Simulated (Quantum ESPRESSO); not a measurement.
# Quadrupole interaction in LiHF$_{2}$

```
LiF2H
1.0
    2.54750    -1.53490     0.00000
    2.54750     1.53490     0.00000
   -2.52694     0.00000     4.20152
Li H F
1 1 2
Direct
  0.00000   0.00000   0.00000
  0.00000   0.00000   0.50000
  0.20980   0.20980   0.75070
  0.79020   0.79020   0.24930
```
The cell comes from the Materials Project (a computed structure). It is LiHF2 in C2/m; whether this form has been observed was not checked. Stability against distortions was not tested. Forces on the atoms reach 0.13 eV/Å at this level.

Computed: field gradients by a PBE PAW density (pw.x of a modified build of Quantum ESPRESSO, JTH datasets) with the all-electron reconstruction of Petrilli and co-workers, 30 Ha, k-mesh 9×9×5 through Γ.

| site | site symmetry | Vzz (a.u.) | η_Q | ∣C_Q∣ (MHz) |
|---|---|---|---|---|
| Li (atom 1) | 2/m | under 0.02 | – | under 0.19 (⁷Li) |
| H (atom 2) | 2/m | 0.088 | 0.06 | 0.059 (²H) |
| F (atoms 3, 4) | m | 1.079 | 0.02 | – |

Quadrupole moments taken as inputs (sizes, barn, from the tables of PySCF and pymatgen): ⁷Li 0.0401, ²H 0.00286.

Convention: |Vzz| is the largest principal value, η_Q = (Vxx − Vyy)/Vzz, |C_Q| = |eQVzz/h|. Cores are frozen. Against all-electron runs on small test molecules, this scheme's |Vzz| missed by −3 to +1 % on H, −6 to +4 % (−29 % in KF) on F. The structure is static (0 K, no zero-point motion).
